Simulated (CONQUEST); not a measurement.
Set-up for a self-consistent single point of InSb (Cmm2, 8 atoms in the cell; from Materials Project mp-20012, changed as shown).

```xyz
8
Lattice="6.6332 0.0000 0.0000 0.0000 6.6332 0.0000 0.0000 0.0000 6.6332" Properties=species:S:1:pos:R:3 pbc="T T T"
In     0.0000     0.0000     0.0000
In     0.0000     3.3166     3.3166
In     3.3166     0.0000     3.3166
In     3.3166     3.3166     0.0000
Sb     1.6183     1.6583     4.9749
Sb     1.6583     4.9749     1.6583
Sb     4.9749     1.6583     1.6583
Sb     4.9749     4.9749     4.9749
```

Level of theory: PBE, numerical atomic orbitals double-zeta with polarisation (the shipped basis), PseudoDojo norm-conserving potentials made for PBE (CONQUEST).

CONQUEST settings:

- basis = DZP
- Diag.MPMeshX, Y, Z = 3 3 3
- potentials = PseudoDojo norm-conserving PBE
- Grid.GridCutoff = 140 Ha
- DM.SolutionMethod = diagon
- Diag.SmearingType = 1
- Diag.kT = 0.007350 Ha
- Diag.GammaCentred = true
- Diag.MPOrder = 1
- minE.SCTolerance = 1.0e-06
- SC.MaxIters = 100
- SC.LinearMixingFactor = 0.3
- SC.KerkerPreCondition = true
- SC.KerkerFactor = 0.5 1/bohr
- AtomMove.TypeOfRun = static

Results:

```
Property                                                  Result
------------------------------------------------  --------------
Number of valence electrons                                  112
Number of bands                                              144
Number of k-points after the program's reduction              14
Size of the basis                                            144
Number of SCF iterations                                      26
FFT grid                                            72 × 72 × 72
Free energy E − TS                                -17131.7768 eV
Fermi level (on the code's own zero)                    -4.43 eV
Pressure                                                0.20 GPa
Largest force (vector length)                         0.280 eV/Å
```

Forces (eV/Å):
| atom | Fx | Fy | Fz |
|---|---|---|---|
| In1 | -0.059 | -0.056 | 0.056 |
| In2 | -0.059 | 0.056 | -0.056 |
| In3 | -0.056 | 0.052 | 0.052 |
| In4 | -0.056 | -0.052 | -0.052 |
| Sb5 | 0.280 | 0.000 | 0.000 |
| Sb6 | -0.002 | 0.000 | 0.000 |
| Sb7 | -0.023 | 0.000 | 0.000 |
| Sb8 | -0.023 | 0.000 | 0.000 |

For comparison: a first run was changed to give this one (atom 5 moved by -0.04 angstrom along x), and from it to this one the free energy hardly moves (within 1 meV/atom), the pressure moves little (0.19 to 0.20 GPa) and the largest force goes from under 0.1 to 0.28 eV/Å.

The program uses no crystal symmetry, so grid and mesh can part values that symmetry would make equal. The atom-centred basis is finite, which shifts total energies, pressures and forces against plane waves. The structure comes from a collection of computed structures, made at another level of theory; the collection holds predicted forms beside known ones. No clean gap shows at this smearing width and mesh (spacing up to 0.32 Å⁻¹); the mesh is coarse for partly filled bands, so the values carry mesh errors. Semi-local functionals can close small gaps.

Cost on one core: very roughly 2.2 core-minutes.
